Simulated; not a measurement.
# CuAu-type AcSn

The computed numbers are results of PBE, scalar-relativistic (no spin polarisation) in a plane-wave PAW code at 600 eV, 10×10×8 k-mesh, Gaussian smearing of 0.05 eV; PAW files: the program's generated set soft_2.

Space group P4/mmm (No. 123). a = 3.848 Å, b = 3.848 Å, c = 4.603 Å, α = 90.00°, β = 90.00°, γ = 90.00°
```tsv
atom	site	symmetry	x	y	z
Ac	1a	4/mmm	0.0000	0.0000	0.0000
Sn	1d	4/mmm	0.5000	0.5000	0.5000
```

The cell came from substitution into a structure type; no database entry of this phase was matched, which doesn't show that none exists.

Task: Which orbitals carry the states at the Fermi level, and how many states are there?

Result: Within 0.1 eV of it: Ac 6d 55 %, Sn 5p 29 %, Ac 5f 8 % (shares among the projected shells; no valence p shell of Ac is among them). The density of states at the Fermi level is about 1.7 states/eV per cell, averaged over 0.3 eV.

Density of states (tetrahedra, averaged over 0.3 eV; states/eV per cell of 2 atoms; energy in eV from the Fermi level; projections on Löwdin-orthogonalised atomic orbitals, summed over sites):

| E | total | Ac 6d | Ac 5f | Sn 5p | Ac 7s | Sn 5s |
| --- | --- | --- | --- | --- | --- | --- |
| -5.80 | 0.08 | 0.01 | 0.01 | 0.00 | 0.00 | 0.06 |
| -5.50 | 0.00 | 0.00 | 0.00 | 0.00 | 0.00 | 0.00 |
| -5.20 | 0.00 | 0.00 | 0.00 | 0.00 | 0.00 | 0.00 |
| -4.90 | 0.00 | 0.00 | 0.00 | 0.00 | 0.00 | 0.00 |
| -4.60 | 0.00 | 0.00 | 0.00 | 0.00 | 0.00 | 0.00 |
| -4.30 | 0.00 | 0.00 | 0.00 | 0.00 | 0.00 | 0.00 |
| -4.00 | 0.02 | 0.00 | 0.00 | 0.01 | 0.01 | 0.00 |
| -3.70 | 0.18 | 0.04 | 0.00 | 0.08 | 0.04 | 0.00 |
| -3.40 | 0.33 | 0.07 | 0.01 | 0.16 | 0.06 | 0.01 |
| -3.10 | 0.51 | 0.12 | 0.02 | 0.24 | 0.09 | 0.01 |
| -2.80 | 1.15 | 0.37 | 0.04 | 0.54 | 0.13 | 0.02 |
| -2.50 | 2.10 | 0.69 | 0.09 | 1.02 | 0.19 | 0.03 |
| -2.20 | 2.13 | 0.70 | 0.12 | 1.04 | 0.15 | 0.04 |
| -1.90 | 1.31 | 0.46 | 0.09 | 0.63 | 0.06 | 0.03 |
| -1.60 | 1.26 | 0.45 | 0.09 | 0.61 | 0.03 | 0.03 |
| -1.30 | 2.18 | 0.77 | 0.15 | 1.11 | 0.03 | 0.04 |
| -1.00 | 1.59 | 0.57 | 0.11 | 0.77 | 0.03 | 0.04 |
| -0.70 | 1.29 | 0.54 | 0.09 | 0.55 | 0.03 | 0.04 |
| -0.40 | 1.52 | 0.73 | 0.12 | 0.56 | 0.04 | 0.03 |
| -0.10 | 1.52 | 0.75 | 0.14 | 0.52 | 0.06 | 0.04 |
| 0.20 | 2.10 | 1.34 | 0.13 | 0.48 | 0.07 | 0.03 |
| 0.50 | 1.09 | 0.67 | 0.07 | 0.28 | 0.04 | 0.01 |
| 0.80 | 2.16 | 1.19 | 0.19 | 0.62 | 0.09 | 0.03 |
| 1.10 | 2.21 | 1.19 | 0.24 | 0.60 | 0.10 | 0.03 |
| 1.40 | 1.61 | 0.88 | 0.22 | 0.35 | 0.10 | 0.03 |
| 1.70 | 1.79 | 1.01 | 0.31 | 0.29 | 0.09 | 0.04 |
| 2.00 | 1.69 | 1.05 | 0.32 | 0.12 | 0.08 | 0.05 |
| 2.30 | 1.93 | 1.12 | 0.40 | 0.13 | 0.09 | 0.10 |
| 2.60 | 2.45 | 1.36 | 0.60 | 0.17 | 0.09 | 0.10 |
| 2.90 | 2.69 | 1.16 | 0.94 | 0.22 | 0.09 | 0.10 |
| 3.20 | 2.95 | 1.02 | 1.31 | 0.24 | 0.12 | 0.09 |
| 3.50 | 2.92 | 0.75 | 1.65 | 0.21 | 0.10 | 0.05 |
| 3.80 | 3.47 | 0.90 | 2.05 | 0.19 | 0.09 | 0.08 |
| 4.10 | 4.90 | 1.01 | 3.27 | 0.20 | 0.09 | 0.12 |
| 4.40 | 4.69 | 0.91 | 3.25 | 0.18 | 0.07 | 0.11 |
| 4.70 | 4.83 | 0.89 | 3.40 | 0.16 | 0.08 | 0.15 |
| 5.00 | 6.60 | 1.20 | 4.77 | 0.18 | 0.09 | 0.23 |

With 35 valence electrons in the calculation's cell and no magnetic order, the bands, two electrons each, can't all be full or empty: band theory demands a metal.

Spin–orbit coupling, which matters for such heavy elements, is left out.

Cost: the PBE single point behind this (2 atoms in its input) took 1.7 min (wall time) on 2 threads (processor not recorded). The program was a development build.
